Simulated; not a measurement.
YNi2 (cubic Laves (MgCu2 type), space group No. 227) at seven volumes, PBE in a plane-wave PAW code, scaled uniformly. One row is withheld.

```tsv
V (Å³/atom)	P (GPa)
14.074	13.72
14.538	?
15.002	3.86
15.466	0.01
15.930	-3.27
16.394	-6.05
16.858	-8.41
```

### Question
Fit the shown pressures and predict the withheld one.

### Answer
P = (3/2)B₀(x^(7/2) − x^(5/2))[1 + (3/4)(B′ − 4)(x − 1)] with x = (V₀/V)^(2/3). Least squares on the six rows gives V₀ = 15.467 Å³/atom, B₀ = 118 GPa, B′ = 4.40. At V = 14.538, x = 1.0422 and P = 8.38 GPa. The run itself gave 8.39 GPa.

Space group Fd-3m (cubic Laves (MgCu2 type)). The workflow started from an entry of the Crystallography Open Database (COD). Whether it is the stable phase at ambient conditions was not checked. The cell was relaxed with PBE under the symmetry of its start; whether a distortion lowers the energy is not shown. The workflow began spin-polarised and lost its moments.

Potentials: the later of the program's two PAW sets.
